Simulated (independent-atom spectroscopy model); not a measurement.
**X-ray reflectivity of MoS₂ / MgO**

Simulated: specular X-ray reflectivity by Parratt recursion with Névot-Croce roughness and Henke factors; no beam divergence or background; θ is the grazing angle of incidence, not 2θ. Photon energy 6930.3 eV; layers from the top.

```csv
layer,density (g/cm³),thickness (nm),roughness of its top (nm)
MoS₂,4.36,7.58,0.69
MgO,3.58,substrate,0.74
```

```
θ (°)  log₁₀ R
  0.1    -0.02
 0.15    -0.03
  0.2    -0.04
 0.25    -0.06
  0.3    -0.10
 0.35    -0.67
  0.4    -1.02
 0.45    -1.30
  0.5    -1.56
 0.55    -1.81
  0.6    -2.06
 0.65    -2.30
  0.7    -2.54
 0.75    -2.74
  0.8    -2.91
 0.85    -3.02
  0.9    -3.11
 0.95    -3.18
    1    -3.26
 1.05    -3.35
  1.1    -3.45
 1.15    -3.58
  1.2    -3.72
 1.25    -3.87
  1.3    -4.03
 1.35    -4.19
  1.4    -4.33
 1.45    -4.44
  1.5    -4.52
 1.55    -4.58
  1.6    -4.64
 1.65    -4.70
  1.7    -4.78
 1.75    -4.87
  1.8    -4.98
 1.85    -5.11
  1.9    -5.25
 1.95    -5.40
    2    -5.55
 2.05    -5.68
  2.1    -5.80
 2.15    -5.89
  2.2    -5.97
 2.25    -6.03
  2.3    -6.11
 2.35    -6.19
  2.4    -6.28
 2.45    -6.39
  2.5    -6.52
 2.55    -6.66
  2.6    -6.81
 2.65    -6.96
  2.7    -7.10
 2.75    -7.23
  2.8    -7.35
 2.85    -7.44
  2.9    -7.53
 2.95    -7.62
    3    -7.71
 3.05    -7.82
```

The reflectivity stays below one half from 0.35° on. Away from its ends the grid shows no minima deeper than 0.02 in log₁₀ R, and log₁₀ R is -7.8 at 3.05°.
